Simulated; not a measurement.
An unnamed-code run. Input:

Unnamed-code input:
```yaml
crystal:
  lattice:
    - [3.1207963002, 0.0, 0.0]
    - [0.0, 3.1207963002, 0.0]
    - [0.0, 0.0, 3.1207963002]
  atoms:
    - { symbol: Ti, position: [0.5, 0.5, 0.5] }
    - { symbol: Zn, position: [0.0, 0.0, 0.0] }
kpoints:
  mp_grid: { grid: [13, 13, 13] }
  band_path:
    path:
      - [[0.0, 0.0, 0.0], [0.0, 0.5, 0.0], [0.5, 0.5, 0.0], [0.0, 0.0, 0.0], [0.5, 0.5, 0.5], [0.0, 0.5, 0.0]]  # Γ-X-M-Γ-R-X
      - [[0.5, 0.5, 0.5], [0.5, 0.5, 0.0]]  # R-M
    npoints: 18
hamiltonian:
  xc: r2scan
  pseudopotentials: { kind: paw }
scf:
  n_extra_bands: 8
  convergence: { dr2_threshold: 0.0000000001 }
  occupations: { method: gaussian, width: 0.1 }
checkpoint: { write: metal.run }
output:
  forces: true
  stress: true
  eigenvalues: true
  cutoff_correction: 700 eV
  dos:
    e_range: [-15.0, 12.0]
    de: 0.05
    nscf_kmesh: { grid: [20, 20, 20] }
    projected: { site_lists: { cell: [Ti, Zn] } }
```

Output (shortened):

```
Pseudopotentials: kind: paw
Pseudopotential: Ti, paw, valence charge 12
Pseudopotential: Zn, paw, valence charge 12
Functional definition: r2SCAN
Crystal: 2 atoms, lattice volume = 30.395 Å³
Basis set: ecut = 500 eV, 751 PW (Γ), exchange–correlation on 96×96×96 points (64 copies of the dense FFT grid, shifted against one another)
Bands: 20, of which v1, the nominal top of the filled ones, is band 12 counted from 1 (11 counted from 0)
Symmetry: 48 space group operations
Space group: Pm-3m (ITA 221), of the structure as read, at distance tolerance 3.1e-5 Å
k-points: 84 of 2197
PAW frozen core: Ti, regenerated for the run's functional
PAW frozen core: Zn, regenerated for the run's functional
Initial wavefunctions: pseudopotential atomic-orbital guess
Eigensolver: davidson
Functional: x = r2scan, c = r2scan; τ floored in thin density (d = 2e-4 eV/Å³)
SCF iter   1: F=—  HF=-5830.533335 eV  |F-HF|=—  |Δ(HF+E_count)|=         —  Δρ=2.63e-2  dr2=1.98e-1  dr2_τ=1.09e-2  ethr=1.77e-3  ⟨swp⟩=5.2  Hψ=8379  notcnv=0  defer=32
all-band conjugate gradients solve this SCF's bands
preconditioner: auto → none
SCF iter   2: F=—  HF=-5830.520721 eV  |F-HF|=—  |Δ(HF+E_count)|=   1.26e-2  Δρ=4.98e-3  dr2=3.15e-3  dr2_τ=1.87e-3  ethr=8.25e-4  ⟨swp⟩=2.0  Hψ=3486  notcnv=0  defer=195
SCF iter   3: F=—  HF=-5830.517023 eV  |F-HF|=—  |Δ(HF+E_count)|=   3.70e-3  Δρ=4.57e-3  dr2=3.25e-3  dr2_τ=3.48e-4  ethr=1.31e-5  ⟨swp⟩=2.3  Hψ=2706  notcnv=0  defer=195
SCF iter   4: F=—  HF=-5830.517002 eV  |F-HF|=—  |Δ(HF+E_count)|=   2.07e-5  Δρ=1.80e-3  dr2=3.62e-4  dr2_τ=5.70e-5  ethr=1.31e-5  ⟨swp⟩=2.5  Hψ=2725  notcnv=0  defer=195
SCF iter   5: F=—  HF=-5830.517274 eV  |F-HF|=—  |Δ(HF+E_count)|=   2.72e-4  Δρ=7.56e-4  dr2=5.18e-5  dr2_τ=5.04e-6  ethr=1.51e-6  ⟨swp⟩=2.2  Hψ=2258  notcnv=0  defer=195
SCF iter   6: F=—  HF=-5830.517343 eV  |F-HF|=—  |Δ(HF+E_count)|=   6.82e-5  Δρ=1.18e-4  dr2=1.20e-6  dr2_τ=1.06e-7  ethr=2.16e-7  ⟨swp⟩=2.8  Hψ=2523  notcnv=0  defer=195
SCF iter   7: F=—  HF=-5830.517349 eV  |F-HF|=—  |Δ(HF+E_count)|=   6.44e-6  Δρ=1.02e-5  dr2=2.32e-8  dr2_τ=6.26e-10  ethr=4.99e-9  ⟨swp⟩=2.0  Hψ=2396  notcnv=0  defer=195
SCF iter   8: F=—  HF=-5830.517349 eV  |F-HF|=—  |Δ(HF+E_count)|=  7.24e-10  Δρ=1.41e-6  dr2=4.89e-10  dr2_τ=9.81e-12  ethr=9.66e-11  ⟨swp⟩=2.1  Hψ=2117  notcnv=0  defer=195
SCF iter   9: F=-5830.517349 eV  HF=-5830.517349 eV  |F-HF|=2.55e-11  |Δ(HF+E_count)|=  6.37e-11  Δρ=2.78e-7  dr2=2.69e-11  dr2_τ=3.62e-13  ethr=1.00e-12  ⟨swp⟩=8.4  Hψ=6806  notcnv=0
SCF 1 converged in 9 iterations: F = -5830.517349 eV  dr2 = 2.69e-11
NSCF: frozen V_eff on 110 k-points
NSCF: frozen V_eff on 286 k-points
SCF converged after 9 iterations
Free energy (F): -5830.517349 eV
Harris-Foulkes:  -5830.517349 eV  (|F-HF|=2.55e-11)
Internal energy: -5830.514614 eV  (E = F + TS)
E sigma→0 (E₀):  -5830.515981 eV
Entropy (-TS):   -0.002735 eV (-1.368 meV/atom)
Estimated correction to a cutoff of 700 eV: -0.003157 eV
Fermi energy:    13.045475 eV
--- Per-component energies (eV) ---
  E_band       = -102.156112
  E_kinetic    = 403.573031
  E_local      = -2261.735702  (includes V_loc(G=0)·N_el)
  E_nonlocal   = 617.777713
  E_hartree    = 946.459110
  E_xc         = -218.957148
  E_vxc        = -189.779549  (∫ρ·V_xc dr)
  E_paw        = -2899.181724  (= ΣΔE_a)
  E_vpaw       = -577.481416  (= ΣTr[D̂ρ^β])
  E_aug_tail   = 0.000039  (compensation charges beyond the density's cutoff)
  E_vtau       = 12.571459  (kinetic-family band-sum trace: ∫τ·v_τ [+ j·A + Jᵃ·Aᵃ] dr)
  E_ewald      = -2418.013855
  E_core_change = -0.436076  (= ΣΔE_core)
  E_smearing   = -0.002735  (= −TS)
  E_closure    = 0.000000  (closes the sum)
  Σ components = -5830.517349   (vs F -5830.517349, Δ=0.00e0)
  [band-id]    e_kinetic+e_local+e_nonlocal+2·e_hartree+e_vxc+e_vpaw+e_augmentation_tail+e_vtau = -102.156206   (vs E_band -102.156112, Δ=-9.39e-5)
--- Forces (eV/Å), atoms counted from 1 ---
  atom   1  Ti     0.00000000     0.00000000     0.00000000
  atom   2  Zn     0.00000000     0.00000000     0.00000000
  max |Σ_I F_I| component: 0.0 eV/Å
--- Stress (GPa, compression-positive) ---
        0.085666       0.000000       0.000000
        0.000000       0.085666       0.000000
        0.000000       0.000000       0.085666
  P = ⅓ Tr σ = 0.0857 GPa (0.857 kbar)
  The stress holds the Pulay correction. Without it, at fixed plane waves, as pw.x and ABINIT print it: P = 0.0100 GPa
  The stress includes an estimate of the error left by incomplete SCF convergence (largest component -0.0001 GPa).
--- Band table (eV; the first three rows and the last of 84) ---
  k-point 0: bands = ["-46.3003", "-21.3990", "-21.3990", "-21.3990", "3.9998", "5.3382", "5.3382", "5.8932", "5.8932", "5.8932", "12.4331", "12.4331", "15.5016", "15.5016", "15.5016", "19.7732", "19.7732", "19.7732", "25.9084", "25.9084"]
  k-point 1: bands = ["-46.2992", "-21.4111", "-21.3981", "-21.3981", "4.1063", "5.3482", "5.3603", "5.8869", "5.8869", "5.8960", "12.4200", "12.4410", "15.3516", "15.3516", "15.5006", "19.2079", "20.0280", "20.0280", "25.8367", "26.2685"]
  k-point 2: bands = ["-46.2962", "-21.4445", "-21.3954", "-21.3954", "4.4175", "5.3760", "5.4278", "5.8695", "5.8695", "5.9039", "12.3237", "12.4634", "14.9943", "14.9943", "15.4980", "18.0780", "20.7018", "20.7018", "25.6293", "26.5987"]
  k-point 83: bands = ["-46.2453", "-21.5515", "-21.5512", "-21.5512", "5.5400", "5.5487", "5.5487", "6.1200", "6.1200", "10.5017", "10.7189", "10.7189", "15.6447", "15.9906", "15.9906", "18.2787", "18.9376", "18.9376", "21.2764", "21.2764"]
  band table: 20 of 20 bands, residual norms ≤ 1.0e-3 eV
```

Cost: very roughly 24 core-seconds on shared cores.

The workflow started from a Materials Project entry (that database holds measured and hypothetical structures alike); the Crystallography Open Database copy checked does not list it. With Ti and Zn taken as one species the cell has the higher symmetry Im-3m, so it may be an ordered model of a mixed-site phase. Whether it is the stable phase at ambient conditions was not checked. The r²SCAN relaxation kept the symmetry of its start; its stability against distortions is not shown here. No spin polarisation was allowed.

Potentials: the later of the program's two PAW sets.

The unnamed code is a plane-wave DFT program.
